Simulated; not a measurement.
# Hf$_{2}$NO$_{2}$ as a free-standing sheet: computed properties

Hf₂NO₂:
```yaml
crystal:
  lattice:
    - [3.12185, 0.00000, 0.00000]
    - [-1.56093, 2.70360, 0.00000]
    - [0.00000, 0.00000, 36.00000]
  atoms:
    - { symbol: O, position: [0.00000, 0.00000, 0.43061] }
    - { symbol: Hf, position: [0.66667, 0.33333, 0.46048] }
    - { symbol: N, position: [0.00000, 0.00000, 0.50000] }
    - { symbol: Hf, position: [0.33333, 0.66667, 0.53952] }
    - { symbol: O, position: [0.00000, 0.00000, 0.56939] }
```
The run is spin-polarised.
The layer is periodic in x and y and isolated along z.

Method: the unnamed program at the r²SCAN+D4 level (PAW). Lattice and atoms are relaxed at this level; other levels are named.

Structure:

```yaml
In-plane lattice: a = 3.122 Å
distance_between_the_outermost_nuclei: 5.00 Å
```

Electronic structure:

```yaml
electronic_character: metallic
work_function: 6.05 eV
```

Magnetism:

```yaml
magnetic_order: ferromagnetic
net_moment: 0.12 μB per atom
```

Charges:

```yaml
bader_charges: O -1.28, Hf +2.25, N -1.95 e
```

Space group P-3m1 (M2XT2 MXene (hcp sites)-type). The layer was typed in or built on a layer type; whether it exists free-standing was not checked. The cell was relaxed with r²SCAN+D4 under the symmetry of its start; whether a distortion lowers the energy is not shown. The final state is ferromagnetic, the only order run, not a proven ground state. Other orbital occupations within this spin state were not tried. No Hubbard U is applied. Spin–orbit coupling is left out wherever it is not named.

Potentials: the later of the program's two PAW sets.
